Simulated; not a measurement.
Li₃P:
```
CELL_PARAMETERS angstrom
      4.22836     0.00000     0.00000
     -2.11418     3.66187     0.00000
      0.00000     0.00000     7.55709
ATOMIC_POSITIONS crystal
  Li 0.00000 0.00000 0.25000
  Li 0.00000 0.00000 0.75000
  Li 0.33333 0.66667 0.58428
  Li 0.66667 0.33333 0.41572
  Li 0.66667 0.33333 0.08428
  Li 0.33333 0.66667 0.91572
  P  0.33333 0.66667 0.25000
  P  0.66667 0.33333 0.75000
```

Relaxed with r²SCAN.

Problem. Map the electron localisation function on the plane through (0.000, 0.000, 0.250) spanned by u = [0, 0, 1] and v = [1, -1, 0] in lattice vectors, from r²SCAN (plane waves, PAW).

Solution. x is the fraction of u, y of v (the angle between them is 90°; rows are the nearest grid lines); atoms in the plane: Li at (0.00, 0.00), Li at (0.50, 0.00), Li at (0.33, 0.33), Li at (0.17, 0.67), Li at (0.83, 0.67), Li at (0.67, 0.33), P at (0.00, 0.33), P at (0.50, 0.67).
```
y \ x    0.000  0.0789  0.184  0.263  0.368  0.447  0.553  0.632  0.737  0.816  0.921    1.00
------  ------  ------  -----  -----  -----  -----  -----  -----  -----  -----  -----  ------
1.00     0.997   0.251  0.034  0.040  0.007  0.929  0.929  0.007  0.040  0.034  0.251   0.997
0.919    0.149   0.013  0.063  0.069  0.120  0.028  0.028  0.120  0.069  0.063  0.013   0.149
0.838    0.138   0.131  0.056  0.163  0.706  0.796  0.796  0.706  0.163  0.056  0.131   0.138
0.757    0.158   0.028  0.038  0.089  0.828  0.809  0.809  0.828  0.089  0.038  0.028   0.158
0.703    0.089   0.028  0.989  0.033  0.842  0.265  0.265  0.842  0.033  0.989  0.028   0.089
0.622    0.131   0.025  0.960  0.034  0.842  0.381  0.381  0.842  0.034  0.960  0.025   0.131
0.541    0.717   0.548  0.033  0.161  0.799  0.850  0.850  0.799  0.161  0.033  0.548   0.717
0.459    0.850   0.845  0.612  0.060  0.123  0.671  0.671  0.123  0.060  0.612  0.845   0.850
0.378    0.023   0.733  0.725  0.063  0.849  0.026  0.026  0.849  0.063  0.725  0.733   0.023
0.297   -0.003   0.693  0.724  0.104  0.963  0.019  0.019  0.963  0.104  0.724  0.693  -0.003
0.243    0.726   0.839  0.703  0.016  0.026  0.083  0.083  0.026  0.016  0.703  0.839   0.726
0.162    0.802   0.782  0.500  0.082  0.092  0.138  0.138  0.092  0.082  0.500  0.782   0.802
0.0811   0.108   0.023  0.123  0.059  0.044  0.023  0.023  0.044  0.059  0.123  0.023   0.108
0.000    0.997   0.251  0.034  0.040  0.007  0.929  0.929  0.007  0.040  0.034  0.251   0.997
```

The density is the valence pseudo-density with augmentation charge, so density and ELF within about 1 Å of a nucleus are not all-electron values.

Space group P6_3/mmc. The workflow started from a Materials Project entry (that database holds measured and hypothetical structures alike); the Crystallography Open Database files this formula in space group No. 194, but the cells were not matched. Its standing as an ambient phase is unchecked. The r²SCAN relaxation kept the symmetry of its start; whether a distortion lowers the energy is not shown.

Potentials: the later of the program's two PAW sets.
